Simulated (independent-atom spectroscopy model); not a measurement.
Microprobe k-ratios of LaIn₃

Material: LaIn₃, density 7.377 g/cm³ (from a DFT-relaxed cell). Simulated microprobe data: single-scattering Monte Carlo (8000 tracks, Dirac elastic cross sections, Joy-Luo stopping), k-ratios against notional pure-element standards, absorption on the way out, no fluorescence or Coster-Kronig feeding. H to Be give no line.

Beam 10 keV at normal incidence, take-off angle 40°.

```
 line  mass share (%)  k-ratio  k / mass fraction  escaping fraction  mean depth (nm)
La Lα            28.7    0.261               0.91               0.93               88
In Lα            71.3    0.715               1.00               0.94              100
```

Run: 0.27 s of CPU time on 1 thread of Intel(R) Xeon(R) Processor @ 2.60GHz (shared host), peak memory 0.87 GiB. The time includes the standards where they had not yet been cached.
